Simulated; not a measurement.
A starting guess for ZnS:

```xyz
4
Lattice="3.6993 0.0000 0.0000 -1.8497 3.2037 0.0000 0.0000 0.0000 5.1559" Properties=species:S:1:pos:R:3 pbc="T T T"
Zn     0.0000     0.0000     0.0000
Zn     0.0000     0.0000     2.5780
S      0.0000     2.1358     1.2890
S      1.8497     1.0679     3.8670
```

What pressure does DFT-r²SCAN with PAW potentials find here?

9.1 GPa.

Cell and atoms are relaxed under the start's symmetry. What changes?

The volume grows by 7.4 % and the energy changes by -132 meV/atom; space group P6_3/mmc. Structure at the end of this first relaxation, on a coarse k-mesh:
```xyz
4
Lattice="3.5902 0.0000 0.0000 -1.7951 3.1092 0.0000 0.0000 0.0000 5.8800" Properties=species:S:1:pos:R:3 pbc="T T T"
Zn     0.0000     0.0000     0.0000
Zn     0.0000     0.0000     2.9400
S      0.0000     2.0728     1.4700
S      1.7951     1.0364     4.4100
```

The start of the workflow was typed in or built on a structure type; neither database checked (COD, Materials Project) lists it. It is not the phase usual at ambient conditions (space group No. 186, 216). Symmetry was held in the r²SCAN relaxation; whether a distortion lowers the energy is not shown.

Potentials: the earlier of the program's two PAW sets. The files were generated under PBE; for other functionals the program regenerates the frozen cores, and for LDA and PBEsol the local potential too.
